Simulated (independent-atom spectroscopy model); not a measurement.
**X-ray reflectivity of Nb / InP**

Calculated: specular X-ray reflectivity by Parratt recursion with Névot-Croce roughness and Henke factors; no beam divergence or background; θ is the grazing angle of incidence, not 2θ. Photon energy 8047.8 eV; layers from the top.

| layer | density (g/cm³) | thickness (nm) | roughness of its top (nm) |
| --- | --- | --- | --- |
| Nb | 7.46 | 8.03 | 0.99 |
| InP | 4.81 | substrate | 0.99 |

| θ (°) | log₁₀ R |
| --- | --- |
| 0.1 | -0.02 |
| 0.15 | -0.03 |
| 0.2 | -0.04 |
| 0.25 | -0.06 |
| 0.3 | -0.13 |
| 0.35 | -0.35 |
| 0.4 | -0.61 |
| 0.45 | -0.92 |
| 0.5 | -1.30 |
| 0.55 | -1.75 |
| 0.6 | -2.26 |
| 0.65 | -2.71 |
| 0.7 | -2.83 |
| 0.75 | -2.79 |
| 0.8 | -2.79 |
| 0.85 | -2.87 |
| 0.9 | -3.02 |
| 0.95 | -3.24 |
| 1 | -3.52 |
| 1.05 | -3.86 |
| 1.1 | -4.26 |
| 1.15 | -4.59 |
| 1.2 | -4.68 |
| 1.25 | -4.65 |
| 1.3 | -4.65 |
| 1.35 | -4.71 |
| 1.4 | -4.84 |
| 1.45 | -5.03 |
| 1.5 | -5.28 |
| 1.55 | -5.60 |
| 1.6 | -5.98 |
| 1.65 | -6.38 |
| 1.7 | -6.64 |
| 1.75 | -6.68 |
| 1.8 | -6.68 |
| 1.85 | -6.73 |
| 1.9 | -6.84 |
| 1.95 | -7.02 |
| 2 | -7.25 |
| 2.05 | -7.55 |
| 2.1 | -7.91 |
| 2.15 | -8.33 |
| 2.2 | -8.75 |
| 2.25 | -8.99 |

The reflectivity stays below one half from 0.35° on. Away from its ends the grid shows 2 minima deeper than 0.02 in log₁₀ R, and log₁₀ R is -9.0 at 2.25°.
